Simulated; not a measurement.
## NbAs: gradients before and after relaxing the atoms

Start: an entry of the Crystallography Open Database (COD), atoms as given.

```
Nb As
1.0
    -1.72585    1.72585    5.84000
     1.72585   -1.72585    5.84000
     1.72585    1.72585   -5.84000
Nb As
2 2
Cartesian
  0.0000 0.0000 8.7600
  0.0000 1.7259 0.0000
  0.0000 0.0000 1.9389
  0.0000 1.7259 4.8589
```

Atom numbers follow the list; atoms alike are taken as one site, whose name carries the number of the first.

Level of theory: DFT, PBE, plane waves and PAW, scalar-relativistic, collinear spin, 420 eV cutoff, Γ-centred 13×13×13 k-points, Fermi–Dirac smearing 0.05 eV. Start moments as typed (μB): 2 on each Nb, none on the rest.

The largest force at the start is 0.30 eV/Å. Relaxing the ions at fixed cell moves them by 0.013 Å at most (atom 1, Nb) and 0.013 Å rms. End positions:

```
CELL_PARAMETERS angstrom
-1.72585 1.72585 5.84000
1.72585 -1.72585 5.84000
1.72585 1.72585 -5.84000
ATOMIC_POSITIONS crystal
Nb 0.74887 0.74887 0.00000
Nb 0.49887 0.99887 0.50000
As 0.16713 0.16713 0.00000
As 0.91713 0.41713 0.50000
```

```csv
site,atom,moved (Å),first shell before,first shell after,V_zz before (10²¹ V/m²),η before
Nb,1,0.013,6 As at 2.60–2.63 Å,6 As at 2.62 Å,1.97,0.49
As,3,0.013,6 Nb at 2.60–2.63 Å,6 Nb at 2.62 Å,2.40,0.64
```

(1) How do the gradients change?

Results:

(1) 

```csv
site,atom,V_zz after,η after,change of V_zz
Nb,1,1.84,0.85,-0.13
As,3,2.89,0.33,+0.49
```

The largest change of V_zz is on As, from 2.40 to 2.89. In per cent, |V_zz| changes by +21 on As (all sites that start above 2). Where |V_zz| stays above 0.1, η moves most on Nb, from 0.49 to 0.85.

With no gap above 0.1 eV, as in a metal, the gradients can converge slowly in k. Without spin–orbit coupling (the program notes it for Nb) the gradients can shift by some per cent, and by up to a factor of two, as the program warns. Semilocal functionals make gaps too small and can close them, so the real compound need not be a metal. The start moments die out, and the run ends without spin.

Timing: of two timed runs behind this (inputs of 4 atoms), the shorter took 4.3 min of wall time and the longer 12 min, on one thread of Intel Xeon at 2.5 GHz (Skylake/Cascade Lake). Launch command: `dft run input.yaml --threads 1 --pin off --max-ram 3072MiB --backend cpu --events-out ev --progress --plain --runs-dir out`. The hosts were shared with other jobs. The program was a development build.
